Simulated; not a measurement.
**Ti2Zn: course of a relaxation**

These are results of an electronic-structure code, DFT PBEsol, scalar-relativistic, plane waves, PAW, not measurements. Run with 420 eV cutoff, 12×12×4 k-mesh, Gaussian smearing of 0.10 eV, no spin polarisation.

What was changed: biaxial strain in the a-b plane, c and atoms relaxed: +2.0 %.

Command:

```bash
dft run input.yaml --threads 1 --pin off --max-ram 1331MiB --backend cpu --events-out ev --progress --plain --runs-dir out
```

Input:

```yaml
crystal:
  lattice:
    - [3.0240563945, 0.0, 0.0]
    - [0.0, 3.0240563945, 0.0]
    - [0.0, 0.0, 10.5793243235]
  atoms:
    - { symbol: Ti, position: [0.5, 0.5, 0.1638181043] }
    - { symbol: Ti, position: [0.0, 0.0, 0.3361818957] }
    - { symbol: Ti, position: [0.0, 0.0, 0.6638181043] }
    - { symbol: Ti, position: [0.5, 0.5, 0.8361818957] }
    - { symbol: Zn, position: [0.0, 0.0, 0.0] }
    - { symbol: Zn, position: [0.5, 0.5, 0.5] }
basis:
  ecutwfc: 420
kpoints:
  mp_grid: { grid: [12, 12, 4] }
hamiltonian:
  xc: pbesol
scf:
  occupations: { method: gaussian, width: 0.1 }
output:
  forces: true
  stress: true
  eigenvalues: true
relax:
  adjacent_minimum: "off"
  f_tol: 0.008
  max_steps: 40
  cell: { stress_tol: 0.015, fix: [a, b, gamma] }
```

F is the free energy. Steps run on the plane waves of an earlier cell, but the last one, and at times one on the way, on a freshly chosen basis, so a repeated geometry can differ a little in energy. The held parts of the cell keep their stress, so P needn't end at zero.

Steps:

```csv
step,F − F(1) (eV),largest force component (eV/Å),V (Å³/atom),P (GPa)
1,0.0000,0.035,16.125,-3.21
2,-0.0154,0.111,15.743,-0.33
3,-0.0175,0.024,15.795,-0.83
4,-0.0176,0.001,15.803,-0.87
5,-0.0172,0.000,15.803,-0.87
6,-0.0172,0.000,15.801,-0.85
7,-0.0172,0.000,15.801,-0.85
```

Relaxed structure:

```cif
data_structure
_symmetry_space_group_name_H-M 'P 1'
_symmetry_Int_Tables_number 1
_cell_length_a 3.0241
_cell_length_b 3.0241
_cell_length_c 10.3669
_cell_angle_alpha 90.000
_cell_angle_beta 90.000
_cell_angle_gamma 90.000
_cell_volume 94.80
loop_
_atom_site_label
_atom_site_type_symbol
_atom_site_fract_x
_atom_site_fract_y
_atom_site_fract_z
_atom_site_occupancy
Ti1 Ti 0.50000 0.50000 0.16385 1
Ti2 Ti 0.00000 0.00000 0.33615 1
Ti3 Ti 0.00000 0.00000 0.66385 1
Ti4 Ti 0.50000 0.50000 0.83615 1
Zn1 Zn 0.00000 0.00000 0.00000 1
Zn2 Zn 0.50000 0.50000 0.50000 1
```

The structure is tetragonal, space group I4/mmm (No. 139). Conventional cell: a = 3.024 Å, b = 3.024 Å, c = 10.367 Å, α = 90.00°, β = 90.00°, γ = 90.00°. Ti (site symmetry 4mm) is surrounded by 4 Zn at 2.73 Å and 8 Ti at 2.79 to 3.02 Å. Zn (site symmetry 4/mmm) is surrounded by 8 Ti at 2.73 Å and 4 Zn at 3.02 Å.

The run converged. The run took of the order of 100 core-seconds.